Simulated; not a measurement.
Given:

TiS2:
```xyz
3
Lattice="3.4153 0.0000 0.0000 -1.7077 2.9577 0.0000 0.0000 0.0000 5.7903" Properties=species:S:1:pos:R:3 pbc="T T T"
Ti     0.0000     0.0000     0.0000
S      0.0000     1.9718     1.4020
S      1.7077     0.9859     4.3883
```

This is the r²SCAN+D4-relaxed structure. x, y and z are the axes in which the lattice vectors are written.

### Question
All from r²SCAN+D4 in a plane-wave PAW code, unless another level is named. Give the hole effective mass, band 2 of 2 at the edge.

### Answer
0.11 along x, 3.3 along z (mₑ).

### Question
Give the conduction-band minimum.

### Answer
at L (3 equivalent valleys).

Space group P-3m1 (CdI2 type). Symmetry was held in the r²SCAN+D4 relaxation; phonons on a q-mesh show no instability. No spin polarisation was allowed.

Potentials: the earlier of the program's two PAW sets.

Edges and masses are those of Kohn–Sham bands, whose gap is no quasiparticle gap.
